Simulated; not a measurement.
WC$_{2}$:
```xyz
6
Lattice="3.2319 0.0000 0.0000 -1.6160 2.7989 0.0000 0.0000 0.0000 9.0969" Properties=species:S:1:pos:R:3 pbc="T T T"
W      0.0000     1.8660     2.2742
W      1.6160     0.9330     6.8227
C      0.0000     1.8660     7.6613
C      1.6160     0.9330     3.1128
C      1.6160     0.9330     1.4356
C      0.0000     1.8660     5.9841
```

Relaxed with LDA.

Task: Decompose the optical modes at the zone centre into irreducible representations, and say which are infrared and Raman allowed.

Result: Point group 6/mmm: Γ_opt = A1g + A2u + 2B1g + B2u + E1g + E1u + 2E2g + E2u. Infrared: A2u, E1u. Raman: A1g, E1g, E2g.

Task: Assign frequencies (DFPT, LDA (plane waves, PAW)).

Result: E1g 409i, E2u 405i, E2g 14i, B1g 38, B1g 445, A2u 461, E2g 641, E1u 650, B2u 691, A1g 692 cm⁻¹.

Subscripts of B labels follow the axes of the standard setting.

Space group P6_3/mmc. The start of the workflow was typed in or built on a structure type; neither database checked (COD, Materials Project) lists it. Its standing as an ambient phase is unchecked. Symmetry was held in the LDA relaxation. At this level the phase is dynamically unstable (imaginary phonons). No spin polarisation was allowed. Its formation energy is positive at this level, so the cell may be metastable or incomplete. A crystal of weakly bound layers computed without a dispersion correction: the cell and the soft elastic constants depend strongly on that. As this level gives no gap, phonon frequencies hold no LO–TO term and depend on the k-mesh and smearing (Fermi–Dirac, 0.1 eV here). Scalar-relativistic: spin–orbit coupling is off unless named, which matters more the heavier the elements.

Potentials: the earlier of the program's two PAW sets. The files were generated under PBE; for other functionals the program regenerates the frozen cores, and for LDA and PBEsol the local potential too.
